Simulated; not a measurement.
## Single point on PaRe₂

Cell: PaRe₂ placed on the sites of the fluorite structure (a generated, not necessarily known, phase), then sheared and rattled, one atom being moved towards a neighbour.

PBE on all-electron LAPW: scalar relativity, no spin–orbit coupling, point nuclei. k-points 2×2×2 (half-step shift), Fermi–Dirac smearing of 0.15 eV. The mesh is coarse, so the numbers hold for this sampling and aren't converged over the zone. For a metal, stress, forces and moments on so few k-points can be far from the converged ones. On this fcc-type cell the shift lowers the mesh's symmetry. No spin polarisation. With Pa in the cell, a run with spin could end lower. Open f shells can end in other states.

Lattice vectors (Å):
```
-3.1455 -0.0611  2.9919
 0.0170  3.1182  2.9478
-3.2249  3.2418 -0.1406
```

| atom | x | y | z (fractional) |
| --- | --- | --- | --- |
| Pa1 | 0.4943 | 0.3459 | 0.0632 |
| Re2 | 0.7508 | 0.6005 | 0.3248 |
| Re3 | 0.2708 | 0.0322 | 0.8015 |

Task: Give the forces on the atoms and the pressure.

Result: 
Forces (eV/Å): Pa1 (-0.308, -0.531, -0.666); Re2 (0.205, -0.006, -0.839); Re3 (0.103, 0.537, 1.504).

Stress xx yy zz yz xz xy in GPa, positive in compression: -0.30 9.78 7.87 7.60 2.54 3.50.

```json
{"All-electron E − TS, for this scheme": "-1648764.033 eV", "Pressure": "5.78 GPa", "Largest force": "1.600 eV/Å"}
```
